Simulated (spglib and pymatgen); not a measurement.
## Y(NiP)₂ in I4/mmm

Space group I4/mmm (No. 139); a = b = 3.859 Å, c = 9.331 Å, α = β = γ = 90.00°

| atom | site | symmetry | x | y | z |
|---|---|---|---|---|---|
| Y | 2a | 4/mmm | 0.0000 | 0.0000 | 0.0000 |
| Ni | 4d | -4m2 | 0.0000 | 0.5000 | 0.2500 |
| P | 4e | 4mm | 0.0000 | 0.0000 | 0.3762 |

Do the factor-group analysis of the Γ-point phonons.

Point group 4/mmm, 5 atoms in the primitive cell, 15 modes. Γ = A1g + B1g + 2Eg + 3A2u + 3Eu. Acoustic: A2u + Eu. IR active: 2A2u + 2Eu. Raman active: A1g + B1g + 2Eg. Silent: none. (Labels as in phonopy's character tables, standard setting.)

Which tensor components does the point group allow?


| Quantity | Result |
|---|---|
| Point group | 4/mmm |
| Centre of inversion | yes |
| Chiral (Sohncke) group | no |
| Spontaneous polarisation | forbidden |
| Dielectric tensor | 2 independent; non-zero ε11, ε22, ε33 |
| Piezoelectric tensor | all zero |
| Elastic tensor | 6 independent; non-zero C11, C12, C13, C22, C23, C33, C44, C55, C66 |

(Cartesian frame: a along x, b in the xy plane; Voigt indices.)

The structure is the DFT-relaxed one (GGA, GGA+U or r2SCAN) of Materials Project entry mp-568940. Analysis: spglib and pymatgen, 0.01 Å.
